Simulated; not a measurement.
PtCl2:
```
CELL_PARAMETERS angstrom
      3.46593     0.00000     0.00000
      0.00000    10.59490     0.00000
      0.00000     0.00000     3.40844
ATOMIC_POSITIONS crystal
  Pt 0.00000 0.00000 0.50000
  Pt 0.50000 0.50000 0.00000
  Cl 0.93841 0.85811 0.00000
  Cl 0.06159 0.14189 0.00000
  Cl 0.43841 0.64189 0.50000
  Cl 0.56159 0.35811 0.50000
```

Relaxed with LDA.

### Question
Give charges and volumes of the independent atoms from Bader basins, plane-wave PAW LDA.

### Answer


```json
[
 {"atom": "Pt1", "Bader charge (e)": "+0.50", "Bader volume (Å³)": "20.1"},
 {"atom": "Cl3", "Bader charge (e)": "-0.25", "Bader volume (Å³)": "21.2"}
]
```

Space group Pnnm. The first step of the workflow began from a Materials Project structure, measured or hypothetical; the Crystallography Open Database copy checked does not list it. COD files the formula under space group No. 166, so this cell is another polymorph or a model. Whether it is the stable phase at ambient conditions was not checked. The cell was relaxed with LDA under the symmetry of its start; its stability against distortions is not shown here. No spin polarisation was allowed. A crystal of weakly bound chains computed without a dispersion correction: the cell and the soft elastic constants depend strongly on that. Scalar-relativistic: spin–orbit coupling is off unless named, which matters more the heavier the elements.

Potentials: the later of the program's two PAW sets.
